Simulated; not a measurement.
Input:

Input:
```yaml
crystal:
  lattice:
    - [3.3156832107, 0.0, 0.0]
    - [-1.6578416054, 2.8714658914, 0.0]
    - [0.0, 0.0, 36.0]
  periodic: [true, true, false]
  atoms:
    - { symbol: F, position: [0.3333333333, 0.6666666667, 0.4297700235] }
    - { symbol: Hf, position: [0.6666666667, 0.3333333333, 0.4667786831] }
    - { symbol: C, position: [0.0, 0.0, 0.5] }
    - { symbol: Hf, position: [0.3333333333, 0.6666666667, 0.5332213169] }
    - { symbol: F, position: [0.6666666667, 0.3333333333, 0.5702299765] }
kpoints:
  mp_grid: { grid: [24, 24, 1] }
hamiltonian:
  xc: r2scan
  dispersion: d4
  pseudopotentials: { kind: paw }
scf:
  occupations: { method: gaussian, width: 0.05 }
relax:
  f_tol: 0.005
  max_steps: 150
output:
  eigenvalues: true
  stress: true
  write_potential: true
  volumetric_format: []
```

Output (shortened):

```
WARN output.stress: scf.convergence.dr2_threshold = 2.5e-8 eV (the default of a walk held to its f_tol) is looser than the 5e-10 eV advised for a printed …
Relaxation: its limit of steps is 150 (relax.max_steps)
Pseudopotentials: kind: paw
Pseudopotential: F, paw, valence charge 7
Pseudopotential: Hf, paw, valence charge 26
Pseudopotential: C, paw, valence charge 4
Functional definition: r2SCAN
Crystal: 5 atoms, lattice volume = 342.751 Å³
Basis set: ecut = 500 eV, 8579 PW (Γ), exchange–correlation on 100×100×1080 points (64 copies of the dense FFT grid, shifted against one another)
Bands: 42, of which v1, the nominal top of the filled ones, is band 35 counted from 1 (34 counted from 0)
Symmetry: 12 space group operations
Space group: P-3m1 (ITA 164), of the structure as read, at distance tolerance 7.0e-5 Å
k-points: 61 of 576
PAW frozen core: F, regenerated for the run's functional
PAW frozen core: Hf, regenerated for the run's functional
PAW frozen core: C, regenerated for the run's functional
Initial wavefunctions: pseudopotential atomic-orbital guess
Eigensolver: davidson
Functional: x = r2scan, c = r2scan; τ floored in thin density (d = 2e-4 eV/Å³)
all-band conjugate gradients solve this SCF's bands
SCF 1 converged in 8 iterations: F = -33343.465256 eV  dr2 = 4.11e-8
relax step   1: F+E_penalty+E_count = -33343.46525625 eV  Δ(F+E_penalty+E_count) = +0.000e0 eV  max|allowed force component| = 2.617e-1 eV/Å  Δτ_max = 0.0000 Å  (8 SCF iters, dr2 threshold 6.25e-7 eV, accepted)
density extrapolation: transplant  |δρ|_rms = 2.392e-2 e/Å³  SAD shift = 1.727e-1 e/Å³
Crystal: 5 atoms, lattice volume = 342.751 Å³
Initial density: handed on by an earlier stage of this run
Initial wavefunctions: those handed on with the density
SCF 2 converged in 7 iterations: F = -33343.429931 eV  dr2 = 5.22e-7
  Residual-converged pass: ⟨swp⟩=1.0  Hψ=2806  notcnv=0  max |occ|·‖R‖ = 7.0e-9 eV (tolerance 1.0e-8 eV)  dr2=5.22e-7  dr2_τ=3.03e-8  dr2_onsite=6.34e-8  max |Δocc| = 1.9e-10
relax step   2: F+E_penalty+E_count = -33343.42993128 eV  Δ(F+E_penalty+E_count) = +3.532e-2 eV  max|allowed force component| = 9.838e-1 eV/Å  Δτ_max = 0.0926 Å  (7 SCF iters, dr2 threshold 4.28e-6 eV, rejected (line search))
density extrapolation: transplant  |δρ|_rms = 2.425e-2 e/Å³  SAD shift = 1.165e-1 e/Å³
Crystal: 5 atoms, lattice volume = 342.751 Å³
SCF 3 converged in 8 iterations: F = -33343.478145 eV  dr2 = 1.69e-8
relax step   3: F+E_penalty+E_count = -33343.47814512 eV  Δ(F+E_penalty+E_count) = -1.289e-2 eV  max|allowed force component| = 8.844e-3 eV/Å  Δτ_max = 0.0369 Å  (8 SCF iters, accepted)
density extrapolation: transplant  |δρ|_rms = 2.401e-2 e/Å³  SAD shift = 1.136e-3 e/Å³
Crystal: 5 atoms, lattice volume = 342.751 Å³
SCF 4 converged in 4 iterations: F = -33343.478154 eV  dr2 = 6.32e-9
relax step   4: F+E_penalty+E_count = -33343.47815389 eV  Δ(F+E_penalty+E_count) = -8.775e-6 eV  max|allowed force component| = 1.179e-3 eV/Å  Δτ_max = 0.0010 Å  (4 SCF iters, accepted)
Crystal: 5 atoms, lattice volume = 342.751 Å³
SCF 5 converged in 2 iterations: F = -33343.478154 eV  dr2 = 1.01e-9
WARN: The output density's exchange-correlation potential varies sharply where the density is thin …
SCF converged after 2 iterations
Stability not checked: this state was not tested for a lower state beside it, because too few of the mixer's solves of this state at the end of the SCF gave a …
Free energy (F): -33343.478154 eV
Harris-Foulkes:  -33343.478154 eV  (|F-HF|=1.46e-9)
Internal energy: -33343.476955 eV  (E = F + TS)
E sigma→0 (E₀):  -33343.477554 eV
Entropy (-TS):   -0.001199 eV (-0.240 meV/atom)
Fermi energy:    -3.408136 eV
--- Per-component energies (eV) ---
  E_band       = -1519.623518
  E_kinetic    = 1354.098597
  E_local      = -346584.458235  (includes V_loc(G=0)·N_el)
  E_nonlocal   = -2325.431942
  E_hartree    = 172085.453977
  E_xc         = -773.660313
  E_vxc        = -886.176642  (∫ρ·V_xc dr)
  E_paw        = -14409.006330  (= ΣΔE_a)
  E_vpaw       = 2701.720957  (= ΣTr[D̂ρ^β])
  E_aug_tail   = 0.002116  (compensation charges beyond the density's cutoff)
  E_vtau       = 49.709262  (kinetic-family band-sum trace: ∫τ·v_τ [+ j·A + Jᵃ·Aᵃ] dr)
  E_ewald      = 157309.177882
  E_disp       = -0.208195  (pairwise vdW)
  E_core_change = 0.555487  (= ΣΔE_core)
  E_smearing   = -0.001199  (= −TS)
  E_closure    = 0.000000  (closes the sum)
  Σ components = -33343.478154   (vs F -33343.478154, Δ=0.00e0)
--- Forces (eV/Å), atoms counted from 1 ---
  atom   1  F      0.00000000     0.00000000     0.00051730
  atom   2  Hf     0.00000000     0.00000000    -0.00115450
  atom   3  C      0.00000000     0.00000000     0.00000000
  atom   4  Hf     0.00000000     0.00000000     0.00115450
  atom   5  F      0.00000000     0.00000000    -0.00051730
  max |Σ_I F_I| component: 3.70e-17 eV/Å
--- 2D stress c σ (N/m, compression-positive) ---
       -4.766308       0.000000       0.000000
        0.000000      -4.766308       0.000000
        0.000000       0.000000       0.000000
  P = ½ c Tr σ = -4.7663 N/m
  The stress holds the Pulay correction. Without it, at fixed plane waves: P = -4.8203 N/m
  The stress includes an estimate of the error left by incomplete SCF convergence (largest component -0.0002 N/m …
--- Band table (eV; the first three rows and the last of 61) ---
  k-point 0: bands = ["-68.1220", "-68.0632", "-36.6779", "-36.0919", "-35.9920", "-35.9920", "-35.8952", "-35.8952", "-30.9530", "-30.9029", "-16.9797", "-16.5433", "-16.5433", "-16.5384", "-16.5061", "-16.5061", "-16.4947", "-16.4814", "-16.4814", …
  k-point 1: bands = ["-68.1213", "-68.0630", "-36.6737", "-36.1042", "-35.9953", "-35.9894", "-35.9052", "-35.8957", "-30.9496", "-30.9015", "-16.9695", "-16.5426", "-16.5425", "-16.5379", "-16.5062", "-16.5058", "-16.4938", "-16.4815", "-16.4814", …
  k-point 2: bands = ["-68.1194", "-68.0624", "-36.6612", "-36.1375", "-36.0049", "-35.9853", "-35.9332", "-35.8973", "-30.9399", "-30.8974", "-16.9407", "-16.5408", "-16.5404", "-16.5360", "-16.5068", "-16.5051", "-16.4914", "-16.4816", "-16.4815", …
  k-point 60: bands = ["-68.0636", "-68.0636", "-36.5008", "-36.5008", "-36.4347", "-36.1543", "-36.0683", "-36.0683", "-30.8138", "-30.8138", "-16.6404", "-16.5133", "-16.5120", "-16.5120", "-16.4932", "-16.4905", "-16.4905", "-16.4760", "-16.4760", …
  ° read free of the cell's end (the report's vacuum.weakly_bound_levels)
  band table: 42 of 42 bands, residual norms ≤ 1.0e-3 eV
--- Relaxed structure (4 steps of the walk, 3 accepted, 0 SCFs on fresh bases) ---
  F+E_penalty+E_count = -33343.47815389 eV   max|allowed force component| = 1.179e-3 eV/Å
  cell:  # Å, volume = 342.7514 Å³
    - [3.315683210718619, 2.886745609723742e-11, 0.0]
    - [-1.6578416053843095, 2.8714658913694424, 0.0]
    - [0.0, 0.0, 36.0]
  atoms:
    - { symbol: F, position: [0.33333333333333337, 0.6666666666666666, 0.4308235307231364] }
    - { symbol: Hf, position: [0.6666666666666665, 0.3333333333333333, 0.46725474703539865] }
    - { symbol: C, position: [0.0, 0.0, 0.5] }
    - { symbol: Hf, position: [0.33333333333333337, 0.6666666666666666, 0.5327452529646012] }
    - { symbol: F, position: [0.6666666666666665, 0.3333333333333333, 0.5691764692768635] }
```

Cost: very roughly 8 core-minutes on shared cores.

This run is a variant of the relaxed cell: strain +2 % along x, +2 % along y, atoms relaxed.

The layer was typed in or built on a layer type; whether it exists free-standing was not checked. The strained cell keeps its size and symmetry.

Potentials: the later of the program's two PAW sets.

The program is a plane-wave DFT code.
